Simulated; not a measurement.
KNbO₃:
```cif
data_KNbO3
_chemical_formula_sum 'K1 Nb1 O3'
_space_group_name_H-M_alt 'Pm-3m'
_space_group_IT_number 221
_space_group_name_Hall '-P 4 2 3'
_cell_length_a 3.99622
_cell_length_b 3.99622
_cell_length_c 3.99622
_cell_angle_alpha 90.000
_cell_angle_beta 90.000
_cell_angle_gamma 90.000
loop_
_atom_site_label
_atom_site_type_symbol
_atom_site_symmetry_multiplicity
_atom_site_Wyckoff_symbol
_atom_site_fract_x
_atom_site_fract_y
_atom_site_fract_z
_atom_site_occupancy
K1 K 1 a 0.00000 0.00000 0.00000 1
Nb1 Nb 1 b 0.50000 0.50000 0.50000 1
O1 O 3 c 0.00000 0.50000 0.50000 1
```

Relaxed with r²SCAN. The unnamed program at the r²SCAN level (PAW) gives a gap of 1.95 eV.

**Question.** What gap does HSE06 give on the same cell (PAW)?

**Answer.** 2.81 eV, 0.86 eV more. The hybrid was solved on a coarser mesh and at special points; its gap is the smallest among all of these.

| k | v1 r²SCAN | c1 r²SCAN | v1 HSE06 | c1 HSE06 |
|---|---|---|---|---|
| Γ | -0.68 | 1.95 | -0.71 | 2.81 |
| R | 0.00 | 5.79 | ___ | ___ |
| M | -0.04 | 4.60 | ___ | ___ |
| X | -0.89 | 2.06 | ___ | ___ |

**Question.** Top valence (v1) and lowest conduction level (c1) in eV from each method's valence maximum (which need not be a listed point): supply the withheld HSE06 values.

**Answer.** 
- X, v1 HSE06: -0.93
- X, c1 HSE06: 2.93
- R, v1 HSE06: 0.00
- R, c1 HSE06: 7.04
- M, v1 HSE06: -0.04
- M, c1 HSE06: 5.70

Cost on shared cores: the r²SCAN run (SCF on a 7×7×7 mesh, then bands and DOS) around 24 core-seconds (rough), the HSE06 run (SCF on 4×4×4, then a few points) very roughly 50 core-seconds; the tasks are unlike.

This is a known high-temperature phase of the composition, computed here at zero pressure and temperature. The r²SCAN relaxation kept the symmetry of its start. At this level the phase is dynamically unstable (imaginary phonons). No spin polarisation was allowed. Spin–orbit coupling is left out wherever it is not named.

Potentials: the later of the program's two PAW sets.
